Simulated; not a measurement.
HoTe3 and its competing phases

All numbers below come from an electronic-structure code, DFT PBE, scalar-relativistic, plane waves, PAW, and for the lanthanide a 4f-in-core norm-conserving potential. All cells share a 690 eV cutoff and Γ-centred k meshes spaced at most about 0.3 Å⁻¹ (about 0.25 or finer for metals, 2π included). No spin polarisation.

Formation energies are uncorrected and refer to the elements' standard structures at the same level.

Temperature and zero-point effects are left out. No dispersion correction is applied, so the spacing and binding between layers, chains or molecules are poorly described (Cmcm), and this can change margins and order among such cells. These runs have no spin–orbit coupling, which can matter for Te. The reference form of Te is held partly by dispersion forces, which this level lacks.

The competitors are the elements and 3 reference phases of this chemical system (from databases or known types: Ho2Te3, HoTe, HoTe3), relaxed at the same level; other known phases may be missing.

The candidate was reached from: Lu3Sc type (P6_3/mmc).

```
CELL_PARAMETERS angstrom
6.64501 0.00000 0.00000
-3.32250 5.75475 0.00000
0.00000 0.00000 5.96949
ATOMIC_POSITIONS crystal
Ho 0.33333 0.66667 0.75000
Ho 0.66667 0.33333 0.25000
Te 0.17399 0.34799 0.25000
Te 0.17399 0.82601 0.25000
Te 0.65201 0.82601 0.25000
Te 0.82601 0.65201 0.75000
Te 0.82601 0.17399 0.75000
Te 0.34799 0.17399 0.75000
```

Question: Where does it stand against these competitors?

Answer: Not the lowest form: another structure of the same formula lies lower. Its formation energy is -0.484 eV/atom. The lowest competing phase at this composition is this:

```tsv
phase	space group	source	share of atoms	ΔE_f (eV/atom)
HoTe3	Cmcm (No. 63)	COD	1.0000	-0.903
```

The candidate lies 0.42 eV/atom above this phase. The candidate matches no cell in the subsets of the Crystallography Open Database and the Materials Project at hand. The margin is far too high for a likely synthesis. It has the Ni3Sn (D0_19) type.

The lanthanide is trivalent by construction, without f bands, f moments or other valences. The reference runs of the other elements, and any phases without the lanthanide, used 420 eV, which shifts energies against them by under 10 meV/atom. The lanthanide's reference is the lowest of its hcp, dhcp and fcc cells.
